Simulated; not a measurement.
## Which starts lead to the lowest TmI4 cell?

Level of theory: DFT PBE, scalar-relativistic, plane waves, PAW, and for the lanthanide a 4f-in-core norm-conserving potential. Each cell gets a short relaxation within its symmetry: 690 eV, a coarse mesh through Γ, smearing of 0.2 eV, at most 16 steps to 0.08 eV/Å and 0.8 GPa. No spin polarisation. Energies are free energies per atom, good to about 0.1 eV/atom between metallic cells, end volumes are rough, and groups of ends are read at 0.1 Å.

The candidates are structure types from databases with the species swapped and random cells on Wyckoff sites, with guessed sizes.

| # | made from | sites | V start (Å³/atom) |
| --- | --- | --- | --- |
| 1 | random sites (P4/mmm) | Tm 1b; I 4k | 43.4 |
| 2 | random sites (P6mm) | Tm 1a; I 2b, 2b | 42.9 |
| 3 | random sites (P-3m1) | Tm 2c; I 6i, 1a, 1b | 47.8 |
| 4 | random sites (P3m1) | Tm 1a; I 3d, 1a | 50.2 |
| 5 | Mg4Sc cell (R-3m) | Tm 3a; I 6c, 6c | 54.9 |
| 6 | OsCl4 cell (Cmmm) | Tm 2a; I 4j, 4g | 37.3 |
| 7 | random sites (P6/mmm) | Tm 1b; I 3g, 1a | 43.3 |
| 8 | random sites (P-62m) | Tm 1b; I 3f, 1a | 43.5 |
| 9 | random sites (C222) | Tm 2c; I 8l | 49.1 |
| 10 | SrGa4 cell (I4/mmm) | Tm 2a; I 4e, 4d | 41.7 |
| 11 | random sites (Fmmm) | Tm 4a; I 16m | 44.7 |
| 12 | random sites (Fm-3m) | Tm 8c; I 32f | 43.7 |
| 13 | MnGa4 cell (Im-3m) | Tm 2a; I 8c | 40.3 |
| 14 | random sites (I4/m) | Tm 2b; I 8h | 39.5 |
| 15 | La4Mg cell (I4/mmm) | Tm 2a; I 4e, 4e | 50.6 |
| 16 | random sites (P6/mmm) | Tm 1a; I 4h | 41.9 |
| 17 | LuAu4 cell (I4/m) | Tm 2a; I 8h | 36.5 |
| 18 | random sites (P6_3/mmc) | Tm 2c; I 6g, 2d | 39.7 |
| 19 | random sites (F-43m) | Tm 4b; I 16e | 48.6 |
| 20 | random sites (P-6m2) | Tm 1f; I 1e, 3j | 48.0 |
| 21 | random sites (Pm-3m) | Tm 1b; I 3d, 1a | 49.0 |
| 22 | random sites (P6/mmm) | Tm 1a; I 3f, 1b | 48.9 |
| 23 | Sn4Pt cell (Ccce) | Tm 4b; I 16i | 38.4 |
| 24 | SnI4 cell (P-43m) | Tm 1a; I 4e | 44.9 |

Task: Which candidates end lowest after the short relaxation, and how do the others rank?

Result: The lowest end has space group Cmmm (No. 65) and 44.6 Å³/atom; only candidate 6 reaches it. The lowest start before relaxing, candidate 23, ends close behind. 1 other end lies within 0.1 eV/atom of it, so the top isn't resolved yet.

```tsv
#	E start (eV/atom)	E end (eV/atom)	end group	V end (Å³/atom)	finished	same end as
6	0.32	0.00	Cmmm	44.6	yes	-
23	0.16	0.01	Ccce	41.0	yes	-
17	0.64	0.12	I4/m	43.1	yes	-
9	1.60	0.12	C222	54.9	stopped early	-
12	3.30	0.14	Fm-3m	73.7	yes	-
24	0.31	0.14	P-43m	50.9	yes	-
4	3.13	0.18	P3m1	81.1	yes	-
14	2.25	0.26	I4/mmm	54.1	yes	-
13	0.28	0.28	Im-3m	40.3	yes	-
11	1.61	0.30	Fmmm	63.9	yes	-
1	1.14	0.30	P4/mmm	60.6	yes	-
3	1.29	0.33	P6/mmm	47.4	yes	-
7	0.41	0.33	P6/mmm	46.9	yes	3
22	1.55	0.35	P6/mmm	46.1	yes	3
5	1.53	0.36	R-3m	40.4	yes	-
15	1.06	0.37	I4/mmm	37.7	yes	-
10	1.58	0.67	I4/mmm	38.5	stopped early	-
2	1.95	0.78	P6mm	48.6	yes	-
16	1.14	0.79	P6/mmm	43.2	yes	-
18	1.15	1.04	P6_3/mmc	46.3	yes	-
8	2.97	1.15	P6/mmm	52.6	yes	-
20	6.35	1.33	P6/mmm	49.1	stopped early	-
19	1.78	1.34	F-43m	46.5	yes	-
21	1.36	1.36	Pm-3m	49.0	yes	-
```

Energies count from the lowest end; groups are read at 0.1 Å. Cells stopped early, at the step cap or the time limit, are upper bounds. Ends are matched loosely, so a merged end can be a slightly distorted copy, and ends listed apart can be strained forms of one structure.

Weakly bound directions are ill-defined at this level, which has no dispersion term (Cmmm, Ccce, I4/m, Fm-3m), and this can change margins and order among such cells. Spin–orbit coupling, which can matter for I, is left out. The runs shown took about 72 CPU minutes on Arm Neoverse V2, a shared host. Some structure types and database cells were kept out of the candidates from the start, so a known form may be missing.

The lanthanide is trivalent by construction, without f bands, f moments or other valences.
